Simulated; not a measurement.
AlRu:
```
AlRu
1.0
    0.00000     2.46492     2.46492
    2.46492     0.00000     2.46492
    2.46492     2.46492     0.00000
Ru Al
1 1
Direct
  0.00000   0.00000   0.00000
  0.50000   0.50000   0.50000
```

This is the PBEsol-relaxed structure.

Question: All from the unnamed program at the PBEsol level (PAW), unless another level is named. Give the density of states at the Fermi level.

Answer: 1.1 states/eV per atom (mean over ±0.08 eV).

Question: Predict the formation energy from the elements (no fitted shifts).

Answer: 21 kJ/mol of atoms.

Question: And the gap with spin–orbit coupling?

Answer: none (metallic).

Space group Fm-3m (rock salt). The start of the workflow was typed in or built on a structure type; neither database checked (COD, Materials Project) lists it. COD files the formula under space group No. 221, so this cell is another polymorph or a model. Its standing as an ambient phase is unchecked. Symmetry was held in the PBEsol relaxation. At this level the phase is mechanically unstable. No spin polarisation was allowed. Its formation energy is positive at this level, so the cell may be metastable or incomplete. The references are the lowest solids computed at this level, not always the standard phases. Spin–orbit coupling is left out wherever it is not named.

Potentials: the earlier of the program's two PAW sets. The files were generated under PBE; for other functionals the program regenerates the frozen cores, and for LDA and PBEsol the local potential too.
